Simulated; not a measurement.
A run. Input:

Input:
```yaml
crystal:
  lattice:
    - [3.9763917283, 0.0, 0.0]
    - [0.0, 3.9763917283, 0.0]
    - [0.0, 0.0, 3.9763917283]
  atoms:
    - { symbol: K, position: [0.0, 0.0, 0.0] }
    - { symbol: Mg, position: [0.5, 0.5, 0.5] }
    - { symbol: H, position: [0.5, 0.0, 0.5] }
    - { symbol: H, position: [0.0, 0.5, 0.5] }
    - { symbol: H, position: [0.5, 0.5, 0.0] }
kpoints:
  mp_grid: { grid: [7, 7, 7] }
hamiltonian:
  xc: pbesol
  pseudopotentials: { kind: paw }
scf:
  occupations: { method: fixed }
dielectric: {}
```

Output (shortened):

```
zone centre: on kpoints.mp_grid the ground state, and the responses unless they are solved on pairs of k-points, stand on 40 of the mesh's 343 k-points, …
Pseudopotentials: kind: paw
Pseudopotential: K, paw, valence charge 9
Pseudopotential: Mg, paw, valence charge 10
Pseudopotential: H, paw, valence charge 1
Functional definition: PBEsol
Crystal: 5 atoms, lattice volume = 62.873 Å³
Basis set: ecut = 420 eV, 1237 PW (Γ), exchange–correlation on 54×54×54 points (8 copies of the dense FFT grid, shifted against one another)
Bands: 16, of which v1, the nominal top of the filled ones, is band 11 counted from 1 (10 counted from 0)
Symmetry: 48 space group operations
k-points: 40 of 343 (irreducible under 8 space group operations, time reversal used)
PAW frozen core: K, regenerated for the run's functional, and the local potential with it
PAW frozen core: Mg, regenerated for the run's functional, and the local potential with it
Initial wavefunctions: pseudopotential atomic-orbital guess
Eigensolver: davidson
Functional: x = pbesol(κ = 0.804, μ = 0.12345679012345678), c = pbesol(β = 0.046)
SCF iter   1: F=—  HF=-3476.417487 eV  |F-HF|=—  |Δ(HF+E_count)|=         —  Δρ=6.99e-3  dr2=2.39e-2  ethr=1.77e-3  ⟨swp⟩=4.9  Hψ=2969  notcnv=0  defer=101
all-band conjugate gradients solve this SCF's bands
preconditioner: auto → Resta (q_TF=auto, 2.290 Å⁻¹)
SCF iter   2: F=—  HF=-3476.409908 eV  |F-HF|=—  |Δ(HF+E_count)|=   7.58e-3  Δρ=3.11e-3  dr2=5.14e-3  ethr=1.09e-4  ⟨swp⟩=1.9  Hψ=1064  notcnv=0  defer=106
SCF iter   3: F=—  HF=-3476.408202 eV  |F-HF|=—  |Δ(HF+E_count)|=   1.71e-3  Δρ=2.46e-4  dr2=2.33e-5  ethr=2.34e-5  ⟨swp⟩=2.0  Hψ=839  notcnv=0  defer=117
SCF iter   4: F=—  HF=-3476.408218 eV  |F-HF|=—  |Δ(HF+E_count)|=   1.55e-5  Δρ=7.81e-5  dr2=2.27e-6  ethr=1.06e-7  ⟨swp⟩=2.0  Hψ=1040  notcnv=0  defer=73
SCF iter   5: F=—  HF=-3476.408217 eV  |F-HF|=—  |Δ(HF+E_count)|=   8.73e-7  Δρ=1.63e-5  dr2=1.34e-7  ethr=1.03e-8  ⟨swp⟩=2.0  Hψ=1022  notcnv=0  defer=40
SCF iter   6: F=—  HF=-3476.408217 eV  |F-HF|=—  |Δ(HF+E_count)|=   3.81e-9  Δρ=2.27e-6  dr2=2.33e-9  ethr=6.09e-10  ⟨swp⟩=2.0  Hψ=1040  notcnv=0  defer=40
SCF iter   7: F=-3476.408217 eV  HF=-3476.408217 eV  |F-HF|=3.18e-12  |Δ(HF+E_count)|=   2.28e-9  Δρ=3.02e-7  dr2=2.69e-11  ethr=1.00e-12  ⟨swp⟩=7.2  Hψ=2710  notcnv=0
SCF 1 converged in 7 iterations: F = -3476.408217 eV  dr2 = 2.69e-11
NSCF: frozen V_eff on 5 k-points
DFPT response loops at Γ: preconditioner auto → none (the input reference at scf.mixing.eps_inf says where Resta's filter doesn't serve); β = 0.50 …
── the response to a field inside a basis, on 8×8×8 k-points: an SCF that follows is theirs, and a resumed run solves both again ──
Crystal: 5 atoms, lattice volume = 62.873 Å³
Bands: 12, of which v1, the nominal top of the filled ones, is band 11 counted from 1 (10 counted from 0)
k-points: 20 of 512
Initial density: handed on by an earlier stage of this run
Initial wavefunctions: pseudopotential atomic-orbital guess (no wavefunctions were taken with the density)
Eigensolver: Dense (20 Hₖ)
SCF iter   1: F=—  HF=-3476.405218 eV  |F-HF|=—  |Δ(HF+E_count)|=         —  Δρ=1.30e-4  dr2=2.51e-6  ethr=1.00e-1
all-band conjugate gradients don't solve this SCF's bands (scf.eigensolver.kind)
preconditioner: auto → Resta (q_TF=auto, 2.290 Å⁻¹)
SCF iter   2: F=—  HF=-3476.405221 eV  |F-HF|=—  |Δ(HF+E_count)|=   2.93e-6  Δρ=6.97e-5  dr2=7.62e-7  ethr=1.14e-8
SCF iter   3: F=-3476.405223 eV  HF=-3476.405223 eV  |F-HF|=3.45e-9  |Δ(HF+E_count)|=   1.35e-6  Δρ=3.85e-6  dr2=8.29e-9  ethr=3.46e-9
SCF 1 converged in 3 iterations: F = -3476.405223 eV  dr2 = 8.29e-9
DFPT response loops at Γ: mixed as the last ones told, above
SCF converged after 7 iterations
Free energy (F): -3476.408217 eV
Harris-Foulkes:  -3476.408217 eV  (|F-HF|=3.18e-12)
Internal energy: -3476.408217 eV  (E = F + TS)
E sigma→0 (E₀):  -3476.408217 eV
Fermi energy:    3.304053 eV
--- Per-component energies (eV) ---
  E_band       = -465.012125
  E_kinetic    = 370.661224
  E_local      = -2238.362300  (includes V_loc(G=0)·N_el)
  E_nonlocal   = 113.412346
  E_hartree    = 791.552239
  E_xc         = -189.355375
  E_vxc        = -236.371545  (∫ρ·V_xc dr)
  E_paw        = -1044.141072  (= ΣΔE_a)
  E_vpaw       = -57.452658  (= ΣTr[D̂ρ^β])
  E_aug_tail   = -0.003523  (compensation charges beyond the density's cutoff)
  E_ewald      = -1280.338503
  E_core_change = 0.166747  (= ΣΔE_core)
  E_smearing   =  0.000000  (= −TS)
  E_closure    = 0.000000  (closes the sum)
  Σ components = -3476.408217   (vs F -3476.408217, Δ=0.00e0)
  [band-id]    e_kinetic+e_local+e_nonlocal+2·e_hartree+e_vxc+e_vpaw+e_augmentation_tail = -465.011978   (vs E_band -465.012125, Δ=1.47e-4)
--- Band table (eV; the first three rows and the last of 40) ---
  k-point 0: bands = ["-70.5147", "-37.4566", "-37.4566", "-37.4566", "-25.4661", "-8.9935", "-8.9935", "-8.9935", "-2.3464", "2.8308", "2.8308", "9.0876", "9.0876", "9.0876", "11.4269", "11.4269"]
  k-point 1: bands = ["-70.5147", "-37.4570", "-37.4566", "-37.4566", "-25.4633", "-9.0508", "-8.9890", "-8.9890", "-2.1410", "2.5032", "2.9134", "8.9989", "8.9989", "9.2084", "10.8579", "11.6365"]
  k-point 2: bands = ["-70.5147", "-37.4578", "-37.4566", "-37.4566", "-25.4570", "-9.1749", "-8.9788", "-8.9788", "-1.5719", "1.6615", "3.1174", "8.7923", "8.7923", "9.7777", "9.8409", "12.1181"]
  k-point 39: bands = ["-70.5146", "-37.4583", "-37.4583", "-37.4583", "-25.4263", "-9.1506", "-9.1450", "-9.1450", "0.8920", "1.2283", "1.2283", "6.0703", "8.6896", "8.9384", "8.9384", "13.4438"]
  band table: 16 of 16 bands, residual norms ≤ 1.0e-3 eV
--- Dielectric response (ions clamped): 3 representative field directions + reference, inside a basis on a mesh of 512 k-points (Σ response iterations 12) ---
  ε∞ (high-frequency dielectric tensor):
        3.697914     0.000000     0.000000
        0.000000     3.697914     0.000000
        0.000000     0.000000     3.697914
  Born effective charges Z* (e; rows j = field, columns β = displacement):
    site 0:
         0.96585    0.00000    0.00000
         0.00000    0.96585    0.00000
         0.00000    0.00000    0.96585
    site 1:
         1.86360    0.00000    0.00000
         0.00000    1.86360    0.00000
         0.00000    0.00000    1.86360
    site 2:
        -0.80502    0.00000    0.00000
         0.00000   -1.21941    0.00000
         0.00000    0.00000   -0.80502
    site 3:
        -1.21941    0.00000    0.00000
         0.00000   -0.80502    0.00000
         0.00000    0.00000   -0.80502
    site 4:
        -0.80502    0.00000    0.00000
         0.00000   -0.80502    0.00000
         0.00000    0.00000   -1.21941
  Z* charge neutrality: 5.993e-4 e pre-enforcement
  solved inside a basis spanned on kpoints, on 8×8×8 k-points, its susceptibility summed on 12×12×12: ε∞ is read to err by 8.9e-3, Z* by 1.1e-2 e (field_mesh …
```

Cost: roughly 30 core-seconds on shared cores.

Space group Pm-3m (cubic perovskite). The first step of the workflow began from a Materials Project structure, measured or hypothetical; the Crystallography Open Database files this formula in space group No. 221, but the cells were not matched. Its standing as an ambient phase is unchecked. The PBEsol relaxation kept the symmetry of its start; whether a distortion lowers the energy is not shown.

Potentials: the later of the program's two PAW sets.

The program is a plane-wave DFT code.
